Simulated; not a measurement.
## GaAg2P: competing structures

Theory: DFT PBE, scalar-relativistic, plane waves, PAW. Settings: cutoff 420 eV, Γ-centred meshes spaced at most about 0.3 Å⁻¹, and about 0.25 Å⁻¹ or finer for metals (2π included), Gaussian smearing. No spin polarisation.

Formation energies are uncorrected and refer to the elements' standard structures at the same level. The references include black phosphorus.

Temperature and zero-point effects are left out. Larger cells and other orderings weren't all tried, so the list isn't exhaustive. The reference form of P is held partly by dispersion forces, which this level lacks.

Invented guesses were relaxed alike, and ends that match in structure were merged. ΔE counts from the first row. Coordination counts Ag or Ga atoms around P (for each partner element, those within 1.25 times its shortest distance or 1.15 times the sum of covalent radii, where it is the nearest in units of that sum or under 1.3). The ends were matched against large subsets of the Crystallography Open Database and the Materials Project, so a missing match doesn't prove that a structure is unreported.

```tsv
#	reached from	type and space group	atoms	Å³/atom	coordination	ΔE (meV/atom)	gap on mesh (eV)	in databases
1	a relaxed cell, shaken at random and relaxed again	Cmmm (No. 65)	8	18.6	P 4	0	0.00	no match
2	random cell	P4/mmm (No. 123)	4	18.6	P 4	142	0.00	no match
3	LiSmS2 type (P4/mmm)	P4/mmm (No. 123)	4	19.2	P 6	205	0.00	no match
```

The lowest: Space group Cmmm (No. 65), orthorhombic, a = 5.901 Å, b = 8.267 Å, c = 6.116 Å. Ga on its first site has 8 Ag at 2.98 Å, 2 Ga at 3.06 Å and 4 P at 3.15 Å; Ga on its second site is surrounded by 8 Ag at 2.95 Å, 2 Ga at 3.06 Å and 4 P at 3.54 Å; Ag is surrounded by 2 P at 2.58 Å, 4 Ga at 2.95–2.98 Å and 4 Ag at 2.95–3.13 Å; P has 1 P at 2.22 Å, 4 Ag at 2.58 Å, 2 Ga at 3.15 Å and 2 Ga at 3.54 Å. Its energy over the elements is +0.08 eV/atom. The separate elements lie lower, so it is unstable against them. An observed structure of this formula, if there is one, may be missing.

```yaml
crystal:
  lattice:
    - [2.95041, -4.13364, 0.00000]
    - [2.95041, 4.13364, 0.00000]
    - [0.00000, 0.00000, 6.11556]
  atoms:
    - { symbol: Ga, position: [0.00000, 0.00000, 0.50000] }
    - { symbol: Ga, position: [0.00000, 0.00000, 0.00000] }
    - { symbol: Ag, position: [0.00000, 0.50000, 0.75550] }
    - { symbol: Ag, position: [0.00000, 0.50000, 0.24450] }
    - { symbol: Ag, position: [0.50000, 0.00000, 0.75550] }
    - { symbol: Ag, position: [0.50000, 0.00000, 0.24450] }
    - { symbol: P, position: [0.50000, 0.50000, 0.68136] }
    - { symbol: P, position: [0.50000, 0.50000, 0.31864] }
```

The second: Space group P4/mmm (No. 123), tetragonal, a = 5.097 Å, c = 2.865 Å. Ga has 2 Ga at 2.87 Å and 8 Ag at 2.92 Å; around Ag lie 2 P at 2.55 Å, 2 Ag at 2.87 Å and 4 Ga at 2.92 Å; around P lie 4 Ag at 2.55 Å and 2 P at 2.87 Å. Counting Ag or Ga atoms around P, the first and the second both have P 4. The first holds P–P pairs (shortest 2.22 Å); in the second the shortest P–P distance is 2.87 Å. Shaken at random and relaxed again, row 2 falls into row 1, 142 meV/atom lower, so it is a saddle point or a shallow minimum. Cells without such a test can be saddle points. Some types were kept out of the candidates beforehand, so the set may lack a known form.
